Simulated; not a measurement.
Cs:
```
CELL_PARAMETERS angstrom
      0.00000     3.80391     3.80391
      3.80391     0.00000     3.80391
      3.80391     3.80391     0.00000
ATOMIC_POSITIONS crystal
  Cs 0.00000 0.00000 0.00000
```

Relaxed with PBE+D3(BJ). Special points in fractions of this cell's reciprocal vectors: Γ (0.000, 0.000, 0.000); X (0.500, 0.000, 0.500); U (0.625, 0.250, 0.625); K (0.375, 0.375, 0.750); L (0.500, 0.500, 0.500); W (0.500, 0.250, 0.750).

### Question
List the band energies nearest the Fermi level at these points for plane-wave PAW PBE+D3(BJ).

### Answer
In eV from the Fermi level; about four levels below and three above (degenerate sets whole), none deeper than 8.9 eV; points with the same levels are listed once.

```tsv
k	below	above
Γ	-1.76	2.43 2.43 2.43
X	–	0.20 0.98 1.47
U	–	0.58 0.89 1.33
L	-0.08	0.77 2.29 2.29
W	–	0.70 1.19 1.19
```

Space group Fm-3m (fcc (Cu type)). The workflow started from a Materials Project entry (that database holds measured and hypothetical structures alike); the Crystallography Open Database files this formula in space group No. 225, but the cells were not matched. It is not the phase usual at ambient conditions (space group No. 229). Symmetry was held in the PBE+D3(BJ) relaxation; whether a distortion lowers the energy is not shown. The pairwise dispersion correction was not fitted to metals. Spin–orbit coupling is left out wherever it is not named.

Potentials: the later of the program's two PAW sets.
